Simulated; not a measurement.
TiGe2:
```cif
data_Ge16Ti8
_chemical_formula_sum 'Ti8 Ge16'
_space_group_name_H-M_alt 'Fddd :1'
_space_group_IT_number 70
_space_group_name_Hall 'F 2 2 -1d'
_cell_length_a 5.07675
_cell_length_b 8.66744
_cell_length_c 8.81449
_cell_angle_alpha 90.000
_cell_angle_beta 90.000
_cell_angle_gamma 90.000
loop_
_atom_site_label
_atom_site_type_symbol
_atom_site_symmetry_multiplicity
_atom_site_Wyckoff_symbol
_atom_site_fract_x
_atom_site_fract_y
_atom_site_fract_z
_atom_site_occupancy
Ti1 Ti 8 b 0.50000 0.50000 0.50000 1
Ge1 Ge 16 f 0.00000 0.16957 0.00000 1
```
(The calculation used a cell of 6 atoms; values per cell refer to that cell.)

Relaxed at zero pressure with DFT-PBE with PAW potentials.

**Question.** The volume is lowered by 3 % and shape and atoms relax at that volume. What pressure results, and how do the axes share the change?

**Answer.** 3.6 GPa; a -1.1 %, b -1.2 %, c -0.7 %; the energy rises by 5 meV/atom.

**Question.** Give the new structure.

**Answer.** 
Space group Fddd, origin choice 1 (No. 70); a = 5.0192 Å, b = 8.5634 Å, c = 8.7532 Å, α = β = γ = 90.00°

```csv
atom,site,symmetry,x,y,z
Ti,8b,222,0.5000,0.5000,0.5000
Ge,16f,.2.,0.0000,0.1692,0.0000
```

The phase is kept; no other phase was compared at this pressure.

The first step of the workflow began from a Materials Project structure, measured or hypothetical; the Crystallography Open Database files this formula in space group No. 70, but the cells were not matched. Whether it is the stable phase at ambient conditions was not checked. The PBE relaxation kept the symmetry of its start; its stability against distortions is not shown here. The run is not spin-polarised.

Potentials: the later of the program's two PAW sets.
